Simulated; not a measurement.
Crystals of one structure type (zinc blende) and one family of elements, relaxed and computed with an electronic-structure code at the LDA level (PAW).

| crystal | K_Hill (GPa) | G_Hill (GPa) |
|---|---|---|
| InP | 71.3 | 34.0 |
| AlAs | 75.5 | 41.3 |
| AlP | 90.0 | ? |
| BP | 176 | 169 |
| GaN | 202 | 112 |
| BN | 401 | 404 |

Question: Fit a straight line to ln G against ln K and predict the withheld value.

Answer: Least squares on the 5 shown rows: ln G = 1.38 × ln K + (-2.298), with a scatter of 19 %. For AlP this gives 50.0. The run itself gave 47.2, within the scatter.

All cells were relaxed under the symmetry of their starts (and spin orders); stability against distortions was not tested throughout. Spin–orbit coupling is left out wherever it is not named.

Potentials: the earlier of the program's two PAW sets. The files were generated under PBE; for other functionals the program regenerates the frozen cores, and for LDA and PBEsol the local potential too.
